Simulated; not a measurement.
Input:

Input:
```yaml
crystal:
  lattice:
    - [4.5849367742, 0.0, 0.0]
    - [-2.2924683871, 3.9706717212, 0.0]
    - [0.0, 0.0, 6.5769390676]
  atoms:
    - { symbol: Si, position: [0.1638551187, 0.8361448813, 0.8333333333] }
    - { symbol: Si, position: [0.3277102374, 0.1638551187, 0.1666666667] }
    - { symbol: Si, position: [0.1638551187, 0.3277102374, 0.5] }
    - { symbol: Si, position: [0.8361448813, 0.1638551187, 0.8333333333] }
    - { symbol: Si, position: [0.6722897626, 0.8361448813, 0.1666666667] }
    - { symbol: Si, position: [0.8361448813, 0.6722897626, 0.5] }
    - { symbol: Mo, position: [0.5, 0.0, 0.5] }
    - { symbol: Mo, position: [0.5, 0.5, 0.8333333333] }
    - { symbol: Mo, position: [0.0, 0.5, 0.1666666667] }
kpoints:
  mp_grid: { grid: [7, 7, 4] }
  band_path:
    path:
      - [[0.0, 0.0, 0.0], [0.5, 0.0, 0.0], [0.3333333333, 0.3333333333, 0.0], [0.0, 0.0, 0.0], [0.0, 0.0, 0.5], [0.5, 0.0, 0.5], [0.3333333333, 0.3333333333, 0.5], [0.0, 0.0, 0.5]]  # Γ-M-K-Γ-A-L-H-A
      - [[0.5, 0.0, 0.5], [0.5, 0.0, 0.0]]  # L-M
      - [[0.3333333333, 0.3333333333, 0.5], [0.3333333333, 0.3333333333, 0.0]]  # H-K
      - [VBM, CBM]
    npoints: 12
hamiltonian:
  xc: r2scan
  pseudopotentials: { paw: { folder: ./paw }, kind: paw }
scf:
  n_extra_bands: 18
  convergence: { dr2_threshold: 0.0000000001 }
  occupations: { method: fixed }
checkpoint: { write: static.run }
output:
  forces: true
  stress: true
  eigenvalues: true
  cutoff_correction: 700 eV
  dos:
    e_range: [-15.0, 12.0]
    de: 0.05
    nscf_kmesh: { grid: [11, 11, 7] }
    projected: { site_lists: { cell: [Mo, Si] } }
```

Output (shortened):

```
Pseudopotential: Si, paw, valence charge 4
Pseudopotential: Mo, paw, valence charge 14
Functional definition: r2SCAN
Crystal: 9 atoms, lattice volume = 119.735 Å³
Basis set: ecut = 500 eV, 3101 PW (Γ), exchange–correlation on 144×144×192 points (64 copies of the dense FFT grid, shifted against one another)
Bands: 51, of which v1, the nominal top of the filled ones, is band 33 counted from 1 (32 counted from 0)
Symmetry: 12 space group operations
Space group: P6222 (ITA 180), of the structure as read, at distance tolerance 4.9e-5 Å
k-points: 24 of 196 (time reversal used)
SCF iter   1: F=—  HF=-18743.587157 eV  |F-HF|=—  |Δ(HF+E_count)|=         —  Δρ=8.83e-2  dr2=1.36e1  dr2_τ=5.10e-1  ethr=3.10e-3  ⟨swp⟩=4.9  Hψ=4419  notcnv=0  defer=345
WARN: iter 1: σ=0 fill of 33 bands saw a band overlap (occupied 17.5009 eV > unoccupied 17.4820 eV) — on an unconverged iterate often a transient of an (band_overlap_at_count)
preconditioner: auto → Resta (q_TF=auto, 2.470 Å⁻¹)
SCF iter   2: F=—  HF=-18741.158158 eV  |F-HF|=—  |Δ(HF+E_count)|=    2.43e0  Δρ=2.89e-2  dr2=7.35e-1  dr2_τ=4.50e-1  ethr=3.10e-3  ⟨swp⟩=3.0  Hψ=2418  notcnv=0  defer=366
SCF iter   3: F=—  HF=-18741.206097 eV  |F-HF|=—  |Δ(HF+E_count)|=   4.79e-2  Δρ=1.77e-2  dr2=2.80e-1  dr2_τ=5.92e-3  ethr=1.11e-3  ⟨swp⟩=2.0  Hψ=1225  notcnv=0  defer=380
SCF iter   4: F=—  HF=-18741.220227 eV  |F-HF|=—  |Δ(HF+E_count)|=   1.41e-2  Δρ=1.38e-3  dr2=3.18e-3  dr2_τ=1.93e-4  ethr=4.24e-4  ⟨swp⟩=2.8  Hψ=1719  notcnv=0  defer=372
SCF iter   5: F=—  HF=-18741.220874 eV  |F-HF|=—  |Δ(HF+E_count)|=   6.47e-4  Δρ=2.52e-4  dr2=6.73e-5  dr2_τ=5.01e-6  ethr=4.82e-6  ⟨swp⟩=2.2  Hψ=1500  notcnv=0  defer=383
SCF iter   6: F=—  HF=-18741.220959 eV  |F-HF|=—  |Δ(HF+E_count)|=   8.44e-5  Δρ=8.27e-5  dr2=7.40e-6  dr2_τ=2.77e-7  ethr=1.02e-7  ⟨swp⟩=2.0  Hψ=1447  notcnv=0  defer=348
SCF iter   7: F=—  HF=-18741.220972 eV  |F-HF|=—  |Δ(HF+E_count)|=   1.31e-5  Δρ=1.80e-5  dr2=3.52e-7  dr2_τ=1.96e-8  ethr=1.12e-8  ⟨swp⟩=2.0  Hψ=1447  notcnv=0  defer=288
SCF iter   8: F=—  HF=-18741.220973 eV  |F-HF|=—  |Δ(HF+E_count)|=   1.19e-6  Δρ=2.04e-6  dr2=4.57e-9  dr2_τ=1.92e-10  ethr=5.34e-10  ⟨swp⟩=2.0  Hψ=1719  notcnv=0  defer=281
SCF iter  10: F=-18741.220973 eV  HF=-18741.220973 eV  |F-HF|=0.00e0  |Δ(HF+E_count)|=  2.18e-11  Δρ=5.95e-8  dr2=2.30e-12  dr2_τ=3.10e-13  ethr=1.00e-12  ⟨swp⟩=13.5  Hψ=7613  notcnv=0
SCF 1 converged in 10 iterations: F = -18741.220973 eV  dr2 = 2.30e-12
NSCF: frozen V_eff on 28 k-points
NSCF: frozen V_eff on 28 k-points
NSCF: frozen V_eff on 28 k-points
NSCF: frozen V_eff on 28 k-points
NSCF: frozen V_eff on 2 k-points
NSCF: frozen V_eff on 14 k-points
NSCF: frozen V_eff on 10 k-points
NSCF: frozen V_eff on 10 k-points
NSCF: frozen V_eff on 10 k-points
NSCF: frozen V_eff on 124 k-points
NSCF: frozen V_eff on 64 k-points
SCF converged after 10 iterations
Free energy (F): -18741.220973 eV
Harris-Foulkes:  -18741.220973 eV  (|F-HF|=0.00e0)
Internal energy: -18741.220973 eV  (E = F + TS)
E sigma→0 (E₀):  -18741.220973 eV
Estimated correction to a cutoff of 700 eV: -0.009558 eV
Fermi energy:    16.538411 eV
--- Per-component energies (eV) ---
  E_band       = -173.167258
  E_kinetic    = 1536.148283
  E_local      = -3354.561410  (includes V_loc(G=0)·N_el)
  E_nonlocal   = 573.085638
  E_hartree    = 1282.992884
  E_xc         = -841.103978
  E_vxc        = -1061.856148  (∫ρ·V_xc dr)
  E_paw        = -12795.950020  (= ΣΔE_a)
  E_vpaw       = -494.830191  (= ΣTr[D̂ρ^β])
  E_aug_tail   = 0.000141  (compensation charges beyond the density's cutoff)
  E_vtau       = 62.860646  (kinetic-family band-sum trace: ∫τ·v_τ [+ j·A + Jᵃ·Aᵃ] dr)
  E_ewald      = -5140.710310
  E_core_change = -1.122202  (= ΣΔE_core)
  E_smearing   =  0.000000  (= −TS)
  E_closure    = 0.000000  (closes the sum)
  Σ components = -18741.220973   (vs F -18741.220973, Δ=0.00e0)
  [band-id]    e_kinetic+e_local+e_nonlocal+2·e_hartree+e_vxc+e_vpaw+e_augmentation_tail+e_vtau = -173.167273   (vs E_band -173.167258, Δ=-1.46e-5)
--- Forces (eV/Å), atoms counted from 1 ---
  atom   1  Si    -0.00001297     0.00000749     0.00000000
  atom   2  Si    -0.00001297    -0.00000749     0.00000000
  atom   3  Si     0.00000000    -0.00001497     0.00000000
  atom   4  Si     0.00001297    -0.00000749     0.00000000
  atom   5  Si     0.00001297     0.00000749     0.00000000
  atom   6  Si     0.00000000     0.00001497     0.00000000
  atom   7  Mo     0.00000000     0.00000000     0.00000000
  atom   8  Mo     0.00000000     0.00000000     0.00000000
  atom   9  Mo     0.00000000     0.00000000     0.00000000
  max |Σ_I F_I| component: 3.73e-17 eV/Å
--- Stress (GPa, compression-positive) ---
       -0.000298       0.000000       0.000000
        0.000000      -0.000298       0.000000
        0.000000       0.000000      -0.000603
  P = ⅓ Tr σ = -0.0004 GPa (-0.004 kbar)
--- Band table (eV; the first three rows and the last of 24) ---
  k-point 0: bands = ["-46.4284", "-46.3944", "-46.3944", "-19.9441", "-19.9427", "-19.9427", "-19.9284", "-19.9284", "-19.8334", "-19.7738", "-19.7738", "-19.7566", "1.8158", "5.0880", "5.0880", "8.9121", "9.6571", "9.6571", "10.3582", "10.3582", "11.2133", …
  k-point 1: bands = ["-46.4254", "-46.4057", "-46.3861", "-19.9838", "-19.9404", "-19.9350", "-19.9158", "-19.8839", "-19.8359", "-19.8121", "-19.7744", "-19.7427", "2.0588", "3.8209", "6.3530", "9.1038", "9.5337", "9.7550", "9.9629", "10.5835", "10.8736", …
  k-point 2: bands = ["-46.4171", "-46.4171", "-46.3831", "-19.9984", "-19.9449", "-19.9176", "-19.9176", "-19.8354", "-19.8354", "-19.8219", "-19.8219", "-19.7310", "2.7579", "2.7579", "7.1468", "8.8787", "9.5361", "9.5361", "9.8197", "10.5860", "10.5860", …
  k-point 23: bands = ["-46.4165", "-46.4030", "-46.3968", "-19.9961", "-19.9822", "-19.9760", "-19.8978", "-19.8792", "-19.8616", "-19.7745", "-19.7703", "-19.7300", "4.7184", "4.8247", "5.5037", "6.4501", "6.7623", "8.0495", "10.0650", "10.2344", "10.8571", …
```

Cost: around 100 core-seconds (rough) on shared cores.

Space group P6_222. The first step of the workflow began from a Materials Project structure, measured or hypothetical; the Crystallography Open Database copy checked does not list it. It is not the phase usual at ambient conditions (space group No. 139). Symmetry was held in the r²SCAN relaxation; phonons on a q-mesh show no instability. The run is not spin-polarised. Scalar-relativistic: spin–orbit coupling is off unless named, which matters more the heavier the elements.

Potentials: the earlier of the program's two PAW sets. The files were generated under PBE; for other functionals the program regenerates the frozen cores, and for LDA and PBEsol the local potential too.

The program is a plane-wave DFT code.
